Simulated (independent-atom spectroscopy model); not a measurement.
Model calculation of the angle-resolved photoelectron peak ratio of a uniform film on a substrate, with effective attenuation lengths from TPP-2M inelastic mean free paths (nominal band gaps) corrected for elastic scattering by the single-scattering albedo, Dirac-Hartree-Slater cross sections, magic-angle geometry in the dipole approximation. Angles are from the surface normal. Film Cr (7.02 g/cm³) on SiO₂ (2.2 g/cm³), photon energy 5414.7 eV, peaks Cr 2s (film) and Si 1s (substrate).

Attenuation lengths: 5.45 nm for the film peak in the film, 4.26 nm for the substrate peak in the film and 8.08 nm in the substrate.

Task: The model is R = R∞·[1 − exp(−d/(L_f cos θ))]/exp(−d/(L_s cos θ)), with L_f and L_s the lengths of the film and substrate peaks in the film, and R∞ = 1.035 the ratio of the two bulk signals. How thick is the film?

```
emission angle (°)  film/substrate ratio
                 0                  9.09
                10                  9.47
                20                  10.8
                30                  13.7
                40                  20.1
                45                  26.4
                50                  37.5
                55                  59.4
```

Result: d = 10 nm. At normal emission 1 − exp(−d/L_f) = 0.840 and exp(−d/L_s) = 0.0957, which gives R ≈ 9.09.
